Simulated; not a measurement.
Forces come from PBEsol: a Langevin thermostat at fixed volume, 1000 K, steps of 2 fs. Spin polarisation is off, nuclei are classical, and the run is far too short for thermal averages. The structure comes from a prototype and may be hypothetical.

```yaml
crystal:
  lattice:
    - [5.9387844069, 0.0, 0.0]
    - [-2.9693922035, 5.143138164, 0.0]
    - [0.0, 0.0, 6.9544067515]
  atoms:
    - { symbol: Cs, position: [0.3333333333, 0.6666666667, -0.0625055487] }
    - { symbol: Cs, position: [0.6666666667, 0.3333333333, 0.4374944513] }
    - { symbol: Cl, position: [0.3333333333, 0.6666666667, 0.4375055487] }
    - { symbol: Cl, position: [0.6666666667, 0.3333333333, 0.9375055487] }
kpoints:
  mp_grid: { grid: [6, 6, 2] }
hamiltonian:
  xc: pbesol
scf:
  occupations: { method: fermi_dirac, width: 0.086 }
md:
  ensemble: nvt_langevin
  temperature: 1000
  timestep: 2.0
  n_steps: 20
  initial_velocities: maxwell_boltzmann
  seed: 9723
```

Run as `dft run input.yaml --threads 4 --pin off --max-ram 3686MiB --backend cpu --events-out ev --progress --plain --runs-dir out`. It took 83 s on 4 threads of Arm Neoverse N1, on a shared host, load about 0.9 per core; peak host memory 0.59 GiB.

```tsv
step	t (fs)	T (K)	free energy F from step 0 (meV/atom)	kinetic energy (meV/atom)	largest force (eV/Å)
0	0	750	0.0	96.9	0.00
1	2	849	0.1	109.7	0.02
2	4	909	0.4	117.5	0.05
3	6	770	0.9	99.6	0.07
4	8	841	1.6	108.7	0.09
5	10	917	2.5	118.6	0.11
6	12	1076	3.7	139.1	0.14
7	14	1021	5.3	131.9	0.16
8	16	873	6.9	112.8	0.19
9	18	942	8.6	121.7	0.21
10	20	861	10.3	111.3	0.23
11	22	705	12.1	91.1	0.25
12	24	587	13.9	75.9	0.27
13	26	495	15.6	64.0	0.29
14	28	526	17.2	68.0	0.31
15	30	566	18.8	73.1	0.33
16	32	603	20.6	77.9	0.34
17	34	653	22.7	84.3	0.37
18	36	624	25.2	80.7	0.39
19	38	495	27.6	64.0	0.42
20	40	614	29.7	79.3	0.44
```

The temperature starts at 750 K, is lowest at step 19 (495 K, 38 fs) and ends at 614 K. The first value is 3/4 of the setting, since velocities are drawn without the motion of the centre of mass and T is counted over all atoms. By the last step the atoms have moved 0.21 Å in the root mean square, the drift of the whole cell taken out, 0.30 Å at most.

Positions (Å) and forces (eV/Å) at step 20:
```
Cs  -0.047   3.321  -0.530     0.045   0.098   0.136
Cs   3.060   1.798   3.059    -0.241  -0.204   0.224
Cl  -0.056   3.278   2.962     0.222   0.193   0.074
Cl   2.948   1.742   6.851    -0.026  -0.087  -0.434
```
